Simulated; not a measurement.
# ZrO$_{2}$, first-principles data

ZrO₂:
```
CELL_PARAMETERS angstrom
      5.55246     0.00000     0.00000
      0.00000     9.98534     0.00000
      0.00000     0.00000     5.77861
ATOMIC_POSITIONS crystal
  Zr 0.14811 0.12977 0.90688
  Zr 0.64811 0.37023 0.09312
  Zr 0.35189 0.87023 0.40688
  Zr 0.85189 0.62977 0.59312
  Zr 0.85189 0.87023 0.09312
  Zr 0.35189 0.62977 0.90688
  Zr 0.64811 0.12977 0.59312
  Zr 0.14811 0.37023 0.40688
  O  0.83000 0.01470 0.84471
  O  0.33000 0.48530 0.15529
  O  0.67000 0.98530 0.34471
  O  0.17000 0.51470 0.65529
  O  0.17000 0.98530 0.15529
  O  0.67000 0.51470 0.84471
  O  0.33000 0.01470 0.65529
  O  0.83000 0.48530 0.34471
  O  0.47592 0.23194 0.87608
  O  0.97592 0.26806 0.12392
  O  0.02408 0.76806 0.37608
  O  0.52408 0.73194 0.62392
  O  0.52408 0.76806 0.12392
  O  0.02408 0.73194 0.87608
  O  0.97592 0.23194 0.62392
  O  0.47592 0.26806 0.37608
```

Space group Pbca (No. 61); conventional cell a = 5.552 Å, b = 9.985 Å, c = 5.779 Å, α = β = γ = 90.00°.

Method: DFT-r²SCAN with PAW potentials. Geometry: relaxed at this level of theory. Other levels are named where they apply.

### Cell and energy

```
Item                                                           Value
-----------------------------------------------------  -------------
Volume per atom                                             13.35 Å³
Density                                                   5.11 g/cm³
Formation energy from the elements (no fitted shifts)  -3.66 eV/atom
```

### Electronic structure

```
Quantity                                                                         Value
------------------------------------------------  ------------------------------------
Band gap                                                              4.37 eV (direct)
Valence-band maximum                                                              at Γ
Conduction-band minimum                                                           at Γ
Electron effective mass                           0.56, 1.1, 3.5 mₑ (principal values)
Electron effective mass with spin–orbit coupling  0.56, 1.1, 3.5 mₑ (principal values)
Hole effective mass                                1.7, 1.7, 1.8 mₑ (principal values)
Hole effective mass with spin–orbit coupling       1.7, 1.7, 1.8 mₑ (principal values)
HSE06 gap on the r²SCAN cell                                                   5.44 eV
Gap with spin–orbit coupling                                                   4.37 eV
```

### Mechanics

```
Item                                                                                                                                        Value
--------------------------------------------  ---------------------------------------------------------------------------------------------------
Elastic constants (relaxed ions, GPa)         C11 = 234, C22 = 268, C33 = 263, C12 = 163, C13 = 112, C23 = 176, C44 = 105, C55 = 81.9, C66 = 85.3
Mechanical stability                                                                                       stable (all eigenvalues of C positive)
Hill bulk and shear moduli                                                                                                       182 and 70.2 GPa
Young's modulus                                                                                                                           187 GPa
Poisson's ratio                                                                                                                              0.33
Debye temperature from the elastic constants                                                                                                522 K
```

### Dielectric response

```
Quantity                                                                            Value
--------------------------------------------------------  -------------------------------
Electronic dielectric constant ε∞ (DFPT)                  4.37 (xx), 4.50 (yy), 4.43 (zz)
Static dielectric constant ε0 (ions relaxed, cell fixed)  20.5 (xx), 21.3 (yy), 23.0 (zz)
Born charges (a third of the trace)                          Zr +5.50, O -2.77 to -2.73 e
```

### Phonons

```
Item                                                                Result
--------------------------------------------------  ----------------------
Highest zone-centre frequency (without LO–TO term)                791 cm⁻¹
Zone-centre stability                               no imaginary mode at Γ
```

### Charges

```
Quantity                              Value
-------------  ----------------------------
Bader charges  Zr +2.70, O -1.36 to -1.33 e
```

A made-up cell: these elements were put on the sites of a structure type; the Crystallography Open Database copy checked does not list it. It is not the phase usual at ambient conditions (space group No. 14). The cell was relaxed with r²SCAN under the symmetry of its start. No spin polarisation was allowed. The references are the lowest solids computed at this level, not always the standard phases (solids in place of the gases). Scalar-relativistic: spin–orbit coupling is off unless named, which matters more the heavier the elements.

Potentials: the later of the program's two PAW sets.
